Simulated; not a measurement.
A run. Input:

Input:
```yaml
crystal:
  lattice:
    - [4.9559192165, 0.0, 0.0]
    - [-2.4779596083, 4.2919519406, 0.0]
    - [0.0, 0.0, 2.8386207717]
  atoms:
    - { symbol: Ti, position: [0.6666666667, 0.3333333333, 0.5] }
    - { symbol: Ti, position: [0.3333333333, 0.6666666667, 0.5] }
    - { symbol: Ti, position: [0.0, 0.0, 0.0] }
    - { symbol: O, position: [0.6051520778, 0.6051520778, 0.0] }
    - { symbol: O, position: [0.0, 0.3948479222, 0.0] }
    - { symbol: O, position: [0.3948479222, 0.0, 0.0] }
kpoints:
  mp_grid: { grid: [10, 10, 14] }
  band_path:
    path:
      - [[0.0, 0.0, 0.0], [0.5, 0.0, 0.0], [0.3333333333, 0.3333333333, 0.0], [0.0, 0.0, 0.0], [0.0, 0.0, 0.5], [0.5, 0.0, 0.5], [0.3333333333, 0.3333333333, 0.5], [0.0, 0.0, 0.5]]  # Γ-M-K-Γ-A-L-H-A
      - [[0.5, 0.0, 0.5], [0.5, 0.0, 0.0]]  # L-M
      - [[0.3333333333, 0.3333333333, 0.5], [0.3333333333, 0.3333333333, 0.0]]  # H-K
    npoints: 12
basis: { xc_grid: 2 }
hamiltonian:
  xc: pbesol
  pseudopotentials: { kind: paw }
scf:
  n_extra_bands: 12
  convergence: { dr2_threshold: 0.0000000001 }
  occupations: { method: gaussian, width: 0.05 }
checkpoint: { write: metal.run }
output:
  forces: true
  stress: true
  eigenvalues: true
  cutoff_correction: 700 eV
  dos:
    e_range: [-15.0, 12.0]
    de: 0.05
    nscf_kmesh: { grid: [15, 15, 22] }
    projected: { site_lists: { cell: [O, Ti] } }
```

Output (shortened):

```
Pseudopotential: Ti, paw, valence charge 12
Pseudopotential: O, paw, valence charge 6
Functional definition: PBEsol
Crystal: 6 atoms, lattice volume = 60.379 Å³
Basis set: ecut = 420 eV, 1191 PW (Γ), exchange–correlation on 72×72×40 points (8 copies of the dense FFT grid, shifted against one another)
Bands: 39, of which v1, the nominal top of the filled ones, is band 27 counted from 1 (26 counted from 0)
Symmetry: 12 space group operations
Space group: P-62m (ITA 189), of the structure as read, at distance tolerance 3.9e-5 Å
k-points: 112 of 1400 (time reversal used)
SCF iter   1: F=—  HF=-9112.858185 eV  |F-HF|=—  |Δ(HF+E_count)|=         —  Δρ=1.50e-2  dr2=1.03e-1  ethr=1.77e-3  ⟨swp⟩=6.1  Hψ=16471  notcnv=0  defer=1
preconditioner: auto → Kerker (q_TF=auto, 2.678 Å⁻¹)
SCF iter   2: F=—  HF=-9112.836255 eV  |F-HF|=—  |Δ(HF+E_count)|=   2.19e-2  Δρ=6.45e-3  dr2=2.42e-2  ethr=1.90e-4  ⟨swp⟩=3.0  Hψ=7639  notcnv=0  defer=524
SCF iter   3: F=—  HF=-9112.831879 eV  |F-HF|=—  |Δ(HF+E_count)|=   4.38e-3  Δρ=1.71e-3  dr2=2.20e-3  ethr=4.48e-5  ⟨swp⟩=2.0  Hψ=5998  notcnv=0  defer=524
SCF iter   4: F=—  HF=-9112.831526 eV  |F-HF|=—  |Δ(HF+E_count)|=   3.53e-4  Δρ=2.82e-4  dr2=4.36e-5  ethr=4.08e-6  ⟨swp⟩=2.0  Hψ=4166  notcnv=0  defer=524
SCF iter   5: F=—  HF=-9112.831422 eV  |F-HF|=—  |Δ(HF+E_count)|=   1.04e-4  Δρ=6.32e-5  dr2=2.13e-6  ethr=8.07e-8  ⟨swp⟩=2.0  Hψ=5197  notcnv=0  defer=524
SCF iter   6: F=—  HF=-9112.831429 eV  |F-HF|=—  |Δ(HF+E_count)|=   6.78e-6  Δρ=1.69e-5  dr2=2.16e-7  ethr=3.94e-9  ⟨swp⟩=2.6  Hψ=6464  notcnv=0  defer=524
SCF iter   7: F=—  HF=-9112.831429 eV  |F-HF|=—  |Δ(HF+E_count)|=   2.68e-8  Δρ=4.01e-6  dr2=1.28e-8  ethr=3.99e-10  ⟨swp⟩=2.2  Hψ=5298  notcnv=0  defer=524
SCF iter   8: F=—  HF=-9112.831429 eV  |F-HF|=—  |Δ(HF+E_count)|=   1.68e-9  Δρ=1.09e-6  dr2=7.60e-10  ethr=2.37e-11  ⟨swp⟩=2.8  Hψ=6262  notcnv=0  defer=524
SCF iter   9: F=-9112.831429 eV  HF=-9112.831429 eV  |F-HF|=2.73e-11  |Δ(HF+E_count)|=  1.00e-10  Δρ=2.49e-7  dr2=4.79e-11  ethr=1.00e-12  ⟨swp⟩=8.0  Hψ=15700  notcnv=0
SCF 1 converged in 9 iterations: F = -9112.831429 eV  dr2 = 4.79e-11
NSCF: frozen V_eff on 111 k-points
NSCF: frozen V_eff on 324 k-points
SCF converged after 9 iterations
Free energy (F): -9112.831429 eV
Harris-Foulkes:  -9112.831429 eV  (|F-HF|=2.73e-11)
Internal energy: -9112.830644 eV  (E = F + TS)
E sigma→0 (E₀):  -9112.831036 eV
Entropy (-TS):   -0.000785 eV (-0.131 meV/atom)
Estimated correction to a cutoff of 700 eV: -0.024506 eV
Fermi energy:    16.414026 eV
--- Per-component energies (eV) ---
  E_band       = -345.445749
  E_kinetic    = 1353.932237
  E_local      = -2949.793793  (includes V_loc(G=0)·N_el)
  E_nonlocal   = 170.660872
  E_hartree    = 1175.147144
  E_xc         = -513.878924
  E_vxc        = -652.242253  (∫ρ·V_xc dr)
  E_paw        = -3524.768264  (= ΣΔE_a)
  E_vpaw       = -618.304928  (= ΣTr[D̂ρ^β])
  E_aug_tail   = 0.007719  (compensation charges beyond the density's cutoff)
  E_ewald      = -4824.661651
  E_core_change = 0.524017  (= ΣΔE_core)
  E_smearing   = -0.000785  (= −TS)
  E_closure    = 0.000000  (closes the sum)
  Σ components = -9112.831429   (vs F -9112.831429, Δ=0.00e0)
  [band-id]    e_kinetic+e_local+e_nonlocal+2·e_hartree+e_vxc+e_vpaw+e_augmentation_tail = -345.445858   (vs E_band -345.445749, Δ=-1.10e-4)
--- Forces (eV/Å), atoms counted from 1 ---
  atom   1  Ti     0.00000000     0.00000000     0.00000000
  atom   2  Ti     0.00000000     0.00000000     0.00000000
  atom   3  Ti     0.00000000     0.00000000     0.00000000
  atom   4  O     -0.00029959    -0.00051891     0.00000000
  atom   5  O     -0.00029959     0.00051891     0.00000000
  atom   6  O      0.00059919     0.00000000     0.00000000
  max |Σ_I F_I| component: 1.79e-16 eV/Å
--- Stress (GPa, compression-positive) ---
       -0.010593       0.000000       0.000000
        0.000000      -0.010593       0.000000
        0.000000       0.000000      -0.010437
  P = ⅓ Tr σ = -0.0105 GPa (-0.105 kbar)
--- Band table (eV; the first three rows and the last of 112) ---
  k-point 0: bands = ["-41.6522", "-41.5625", "-41.0665", "-18.2608", "-18.2608", "-17.9359", "-17.9359", "-17.9064", "-17.8065", "-17.5974", "-17.5974", "-16.9857", "-5.8131", "-4.1694", "-4.1694", "6.8608", "8.5908", "8.5908", "9.5604", "9.5604", "9.6990", …
  k-point 1: bands = ["-41.6487", "-41.5594", "-41.0639", "-18.2526", "-18.2526", "-17.9429", "-17.9296", "-17.9296", "-17.8342", "-17.5980", "-17.5980", "-17.0082", "-5.7547", "-4.1822", "-4.1822", "6.9549", "8.5483", "8.5483", "9.5184", "9.5184", "9.7314", …
  k-point 2: bands = ["-41.6389", "-41.5507", "-41.0569", "-18.2294", "-18.2294", "-18.0438", "-17.9116", "-17.9116", "-17.9110", "-17.6001", "-17.6001", "-17.0708", "-5.5906", "-4.2185", "-4.2185", "7.2219", "8.4262", "8.4262", "9.4048", "9.4048", "9.6653", …
  k-point 111: bands = ["-41.5457", "-41.5354", "-41.0154", "-18.5181", "-18.4773", "-18.1428", "-17.9581", "-17.9107", "-17.7360", "-17.6265", "-17.6177", "-17.4094", "-4.6364", "-4.3875", "-4.3739", "7.7341", "7.9228", "8.1218", "8.1596", "8.4883", …
```

Cost: very roughly 90 core-seconds on shared cores.

The first step of the workflow began from a Materials Project structure, measured or hypothetical; the Crystallography Open Database copy checked does not list it. COD files the formula under space group No. 12, 225, so this cell is another polymorph or a model. Its standing as an ambient phase is unchecked. The PBEsol relaxation kept the symmetry of its start; of distortions, only those at the zone centre were tested. The run is not spin-polarised. Without spin polarisation and U, an open-shell compound can come out a false metal.

Potentials: the later of the program's two PAW sets.

The program is a plane-wave DFT code.
